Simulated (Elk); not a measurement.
ErAg$_{2}$: levels along high-symmetry lines

```
Er Ag
1.0
    -1.83400    1.83400    4.57950
     1.83400   -1.83400    4.57950
     1.83400    1.83400   -4.57950
Er Ag
1 2
Direct
  0.00000 0.00000 0.00000
  0.33300 0.33300 0.00000
  0.66700 0.66700 0.00000
```

Atom numbers follow the list: Er1, Ag2, Ag3.

The cell comes from COD entry 1509791, which wasn't checked; take it as a given geometry.

Semilocal functionals without a Hubbard term describe localised f shells poorly; where the shell is localised, the real material differs.

Runs of this kind can end on a higher state of the open shell or of the magnetic order, so this needn't be the ground state of the method.

Spin–orbit coupling is left out, though it moves levels of the heavy atoms by tenths of an eV or more.

All numbers below come from DFT, PBE, all-electron APW+lo, Dirac cores, scalar-relativistic bands in Elk 11.2.3 with local patches.

The runs use a Γ-centred 11×11×11 k mesh, Fermi–Dirac smearing of 0.0544 eV, R·Kmax = 8 on the mean sphere radius, lmax = 10, spin-polarised from start moments Er1 up, ending with a cell moment of 2.56 μB; no run of a second program bears this one out, and levels, gaps and moments can depend on Elk's basis and start.

Points in fractions of the reciprocal vectors of this cell: Γ (0, 0, 0), X (0, 0, 0.5), P (0.25, 0.25, 0.25), N (0, 0.5, 0), M (0.5, 0.5, -0.5), S (0.29, 0.71, -0.29), S0 (-0.29, 0.29, 0.29). The path joins them by straight lines in the order Γ–X–P–N–Γ–M–S–S0–Γ; legs that retrace an earlier one aren't tabulated. Energies are in eV from the Fermi level.

(1) List the spin-down levels at S0 between -20 and 10 eV.

(2) List the spin-down levels at Γ between -20 and 10 eV.

(3) List the spin-up levels at X between -20 and 10 eV.

(4) What is the band gap?

Answers

(1) -5.77, -5.56, -5.38, -5.33, -5.30, -4.93, -4.20, -4.15, -4.06, -3.95, -2.28, -1.88, -1.31, -1.28, -0.93, -0.81, -0.77, 0.10, 0.13, 0.20, 2.42, 2.92, 3.24, 5.31, 6.42, 9.39, 9.90.

(2) -6.88, -5.56, -5.13, -5.01, -4.94, -4.72, -4.72 (×2), -4.54 (×2), -4.02, -1.25, -1.05, -0.80, -0.78, -0.59, 0.04, 0.11, 0.16, 1.68, 2.73, 2.74, 2.99, 5.78, 8.74, 9.64 (×2), 9.84.

(3) -5.82, -5.37, -5.11, -5.05, -4.84, -4.75, -4.51, -4.19, -4.15, -4.15, -3.04, -2.98, -2.94, -2.26, -2.19, -2.11, -2.04, -1.97, -0.92, -0.01, 2.04, 2.39, 2.52, 4.23, 6.74, 7.43, 8.90, 9.13, 9.20, 9.84.

(4) none: bands cross the Fermi level, a metal.

Time and hardware: the Elk run behind this (3 atoms in its input) took 14 min on one thread (processor not recorded).
